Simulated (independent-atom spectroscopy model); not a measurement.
**Data sheet for BaIBr from an independent-atom model**

Density 4.966 g/cm³ (from a DFT-relaxed cell); formula mass 344 g/mol; mass fractions Ba 39.9 %, I 36.9 %, Br 23.2 %.

**Electron-excited X-ray lines.** Line intensities are computed for a thin foil, without absorption or detector efficiency. Only a fixed set of main lines is modelled (Kα, Kβ; from Sc Lℓ, Lη, Lα, Lβ1-4,6,15, Lγ1-3; from Gd Mα and Mβ, which are rough), and Siegbahn partners within 80 eV are merged at their weighted mean. Lines under 0.5 % are left out.

Conditions: 200 keV beam, spectrum up to 40 keV.

| energy (keV) | assignment | relative intensity |
| --- | --- | --- |
| 1.293 | Br Lℓ | 4.3 |
| 1.339 | Br Lη | 1.6 |
| 1.481 | Br Lα1,2 | 100.0 |
| 1.523 | Br Lβ6 | 0.50 |
| 1.526 | Br Lβ1 | 43.0 |
| 1.598 | Br Lβ3,4 | 5.8 |
| 3.485 | I Lℓ | 3.4 |
| 3.780 | I Lη | 1.1 |
| 3.936 | I Lα1,2 | 88.6 |
| 3.954 | Ba Lℓ | 3.4 |
| 4.221 | I Lβ1 | 39.9 |
| 4.292 | I Lβ3,4 | 16.4 |
| 4.331 | Ba Lη | 1.1 |
| 4.371 | I Lβ6 | 0.72 |
| 4.465 | Ba Lα1,2 | 89.3 |
| 4.508 | I Lβ2,15 | 12.4 |
| 4.803 | I Lγ1 | 5.7 |
| 4.827 | Ba Lβ1 | 39.8 |
| 4.897 | Ba Lβ3,4 | 15.7 |
| 4.994 | Ba Lβ6 | 0.77 |
| 5.065 | I Lγ2,3 | 3.5 |
| 5.157 | Ba Lβ2,15 | 14.1 |
| 5.531 | Ba Lγ1 | 6.4 |
| 5.804 | Ba Lγ2,3 | 3.6 |
| 11.908 | Br Kα1,2 | 70.2 |
| 13.290 | Br Kβ1,3 | 10.7 |
| 13.469 | Br Kβ2 | 0.81 |
| 28.317 | I Kα2 | 7.9 |
| 28.612 | I Kα1 | 14.6 |
| 31.817 | Ba Kα2 | 6.5 |
| 32.194 | Ba Kα1 | 11.9 |
| 32.276 | I Kβ1,3 | 4.2 |
| 33.047 | I Kβ2 | 0.85 |
| 36.353 | Ba Kβ1,3 | 3.5 |
| 37.257 | Ba Kβ2 | 0.75 |

**Photoelectron survey.** Simulated survey. Each area is atoms × Dirac-Hartree-Slater cross section × dipole angular factor (unpolarised light) × TPP-2M mean free path, with flat transmission and tabulated elemental binding energies, so there are no chemical shifts. The TPP-2M gap parameter is set to 0, which shortens the paths if the solid is an insulator. Listed are full shells bound by more than 14 eV, with kinetic energy above 150 eV and area above 1 % of the strongest (a doublet is listed only if both partners pass the cuts on binding and kinetic energy, and then whole if its stronger partner passes 1 %); Auger lines and the 2s levels of N, O and F are left out, and shallow levels are bands in real solids.

Conditions: photon energy 1253.6 eV, 54.7° between source and analyser.

```
binding energy (eV)  assignment  relative intensity
               14.8    Ba 5p3/2                 2.8
               17.0    Ba 5p1/2                 1.4
               27.0       Br 4s                 1.3
               30.3       Ba 5s                 1.4
               48.9     I 4d5/2                18.8
               50.6     I 4d3/2                13.0
               69.0    Br 3d5/2                14.5
               70.0    Br 3d3/2                10.0
               89.9    Ba 4d5/2                25.6
               92.6    Ba 4d3/2                17.7
              123.0        I 4p                21.7
              178.6    Ba 4p3/2                16.9
              182.0    Br 3p3/2                22.1
              186.0        I 4s                 5.9
              189.0    Br 3p1/2                11.3
              192.0    Ba 4p1/2                 8.1
              253.5       Ba 4s                 6.6
              257.0       Br 3s                 9.2
              619.3     I 3d5/2                96.3
              630.8     I 3d3/2                65.4
              780.5    Ba 3d5/2               100.0
              795.7    Ba 3d3/2                67.2
              875.0     I 3p3/2                30.2
              931.0     I 3p1/2                12.5
             1072.0        I 3s                 6.3
```
